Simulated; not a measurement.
ZnCdO$_{2}$ in space group P3m1 (No. 156; Zn on 1a, Cd on 1c, O on 1c, O on 1a) at seven volumes, plane-wave PAW r²SCAN, shape and atoms relaxed at each. One pressure is withheld.

```tsv
V (Å³/atom)	P (GPa)	gap on the k-mesh (eV)
12.660	13.46	0.42
13.078	8.29	0.42
13.495	?	0.43
13.913	0.00	0.43
14.330	-3.29	0.43
14.747	-6.11	0.43
15.165	-8.51	0.42
```

Question: Fit the shown pressures and predict the withheld one.

Answer: P = (3/2)B₀(x^(7/2) − x^(5/2))[1 + (3/4)(B′ − 4)(x − 1)] with x = (V₀/V)^(2/3). Least squares on the six rows gives V₀ = 13.913 Å³/atom, B₀ = 118 GPa, B′ = 4.06. At V = 13.495, x = 1.0205 and P = 3.83 GPa. The run itself gave 3.83 GPa.

The gap hardly changes over this range of volumes: it stays at 0.42 to 0.43 eV.

The first step of the workflow began from a Materials Project structure, measured or hypothetical; the Crystallography Open Database copy checked does not list it. Its standing as an ambient phase is unchecked. The r²SCAN relaxation kept the symmetry of its start; of distortions, only those at the zone centre were tested. Scalar-relativistic: spin–orbit coupling is off unless named, which matters more the heavier the elements.

Potentials: the later of the program's two PAW sets.
